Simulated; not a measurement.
The relaxed structure here is a generated cell of Rh: the first start was made by placing the elements on the sites of a structure type, and the end was not matched to a known phase here, so it may be hypothetical. Known forms of Rh include space group No. 225.

The end point of a relaxation of Rh. Level of theory: r2SCAN (plane waves to 500 eV, PAW, scalar-relativistic).

```xyz
2
Lattice="0.0000 2.7306 2.7306 2.7306 0.0000 2.7306 2.7306 2.7306 0.0000" Properties=species:S:1:pos:R:3 pbc="T T T"
Rh     4.0959     4.0959     4.0959
Rh     2.7306     2.7306     2.7306
```

Determine the symmetry and give the standard cell with its independent sites.

Space group Fd-3m, origin choice 1 (No. 227); a = b = c = 5.461 Å, α = β = γ = 90.00°

```json
[
 {"atom": "Rh", "site": "8a", "symmetry": "-43m", "x": "0.0000", "y": "0.0000", "z": "0.0000"}
]
```

This is the diamond type.

Give the shortest distances between elements (the closest pairs, up to four, under 3.6 Å).

Rh–Rh 2.36 Å.

The volume per atom is 20.36 Å³, the band gap is no gap (metallic) and the density of states at the Fermi level is about 1.6 states/eV/atom (0.05 eV Fermi–Dirac broadening, 15×15×15 k-mesh).

The calculation was done without spin polarisation, so it does not test for magnetism.

The run could not lower the symmetry of its start; a shaken copy of this end point relaxes with r2SCAN to Fm-3m (No. 225), 1.12 eV/atom lower.
